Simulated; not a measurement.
Values for one crystal, relaxed and computed with DFT-PBEsol with PAW potentials; other levels are named.

| Property | Value |
|---|---|
| Volume per atom | 25.69 Å³ |
| Electronic character | metallic (no gap) |
| Density of states at the Fermi level | 0.04 states/eV per atom (mean over ±0.08 eV) |
| Highest zone-centre frequency | 7.56 THz |
| Pressure derivative B′ | 4.8 |
| Bulk modulus (Birch–Murnaghan fit) | 58.1 GPa |
| Formation energy from the elements (no fitted shifts) | 0.050 eV/atom |

Task: Pick the material that matches.
A. ZrGe2, P6/mmm (Zr on 1a, Ge on 2d)
B. SnGe3, P-4m2 (Ge on 2g, Ge on 1a, Sn on 1c)
C. GeSe, rock salt
D. SnSe, zinc blende

Result: B, SnGe3, P-4m2 (Ge on 2g, Ge on 1a, Sn on 1c)

The start of the workflow was typed in or built on a structure type; neither database checked (COD, Materials Project) lists it. Whether it is the stable phase at ambient conditions was not checked. The cell was relaxed with PBEsol under the symmetry of its start; of distortions, only those at the zone centre were tested. As this level gives no gap, phonon frequencies hold no LO–TO term and depend on the k-mesh and smearing (Fermi–Dirac, 0.1 eV here). The references are the lowest solids computed at this level, not always the standard phases. Spin–orbit coupling is left out wherever it is not named.

Potentials: the earlier of the program's two PAW sets. The files were generated under PBE; for other functionals the program regenerates the frozen cores, and for LDA and PBEsol the local potential too.
